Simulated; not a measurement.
Data:

VSiB:
Space group Cmcm (No. 63); a = 3.0864 Å, b = 12.6512 Å, c = 3.0357 Å, α = β = γ = 90.00°

```tsv
atom	site	symmetry	x	y	z
Si	4c	m2m	0.0000	0.7008	0.2500
B	4c	m2m	0.0000	0.5337	0.2500
V	4c	m2m	0.0000	0.0959	0.7500
```
(The calculation used a cell of 6 atoms; values per cell refer to that cell.)

This is the PBEsol-relaxed structure.

Problem. All from plane-wave PAW PBEsol, unless another level is named. Give the electronic character.

Solution. metallic (no gap).

Problem. Predict the formation energy from the elements (no fitted shifts).

Solution. -0.67 eV/atom.

Problem. And the density of states at the Fermi level?

Solution. 0.20 states/eV per atom (mean over ±0.08 eV).

The start of the workflow was typed in or built on a structure type; neither database checked (COD, Materials Project) lists it. Its standing as an ambient phase is unchecked. Symmetry was held in the PBEsol relaxation; whether a distortion lowers the energy is not shown. The workflow began spin-polarised and lost its moments. The references are the lowest solids computed at this level, not always the standard phases.

Potentials: the earlier of the program's two PAW sets. The files were generated under PBE; for other functionals the program regenerates the frozen cores, and for LDA and PBEsol the local potential too.
